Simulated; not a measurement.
Pt (fcc (Cu type), space group No. 225) at seven volumes, DFT-PBEsol with PAW potentials, scaled uniformly. One row is withheld.

```csv
V (Å³/atom),P (GPa)
13.682,34.88
14.133,21.00
14.584,?
15.035,0.00
15.486,-7.85
15.937,-14.32
16.388,-19.63
```

Problem. Fit the shown pressures and predict the withheld one.

Solution. Third-order Birch–Murnaghan: P = (3/2)B₀(x^(7/2) − x^(5/2))[1 + (3/4)(B′ − 4)(x − 1)] with x = (V₀/V)^(2/3). Least squares on the six rows gives V₀ = 15.035 Å³/atom, B₀ = 287.2 GPa, B′ = 5.37. At V = 14.584, x = 1.0205 and P = 9.49 GPa. The run itself gave 9.51 GPa.

Space group Fm-3m (fcc (Cu type)). The PBEsol relaxation kept the symmetry of its start. The run is not spin-polarised. Scalar-relativistic: spin–orbit coupling is off unless named, which matters more the heavier the elements.

Potentials: the earlier of the program's two PAW sets. The files were generated under PBE; for other functionals the program regenerates the frozen cores, and for LDA and PBEsol the local potential too.
